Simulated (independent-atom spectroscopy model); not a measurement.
**X-ray reflectivity of Al₂O₃ / ZrO₂ / GaN**

Simulated: specular X-ray reflectivity by Parratt recursion with Névot-Croce roughness and Henke factors; no beam divergence or background; θ is the grazing angle of incidence, not 2θ. Photon energy 8047.8 eV; layers from the top.

```tsv
layer	density (g/cm³)	thickness (nm)	roughness of its top (nm)
Al₂O₃	3.52	2.14	0.71
ZrO₂	5.62	27.6	0.71
GaN	6.15	substrate	0.7
```

(θ (°), log₁₀ R): (0.080, -0.01), (0.110, -0.01), (0.140, -0.01), (0.170, -0.02), (0.200, -0.02), (0.230, -0.03), (0.260, -0.04), (0.290, -0.06), (0.320, -0.14), (0.350, -0.62), (0.380, -1.08), (0.410, -1.35), (0.440, -1.48), (0.470, -1.76), (0.500, -2.01), (0.530, -2.09), (0.560, -2.22), (0.590, -2.46), (0.620, -2.67), (0.650, -2.74), (0.680, -2.82), (0.710, -3.02), (0.740, -3.27), (0.770, -3.37), (0.800, -3.40), (0.830, -3.54), (0.860, -3.82), (0.890, -4.02), (0.920, -4.01), (0.950, -4.06), (0.980, -4.28), (1.010, -4.59), (1.040, -4.60), (1.070, -4.52), (1.100, -4.62), (1.130, -4.89), (1.160, -4.99), (1.190, -4.83), (1.220, -4.79), (1.250, -4.94), (1.280, -5.10), (1.310, -5.04), (1.340, -4.94), (1.370, -4.96), (1.400, -5.10), (1.430, -5.20), (1.460, -5.14), (1.490, -5.09), (1.520, -5.14), (1.550, -5.27)

The reflectivity stays below one half from 0.35° on. Away from its ends the grid shows 4 minima deeper than 0.02 in log₁₀ R, and log₁₀ R is -5.3 at 1.55°.
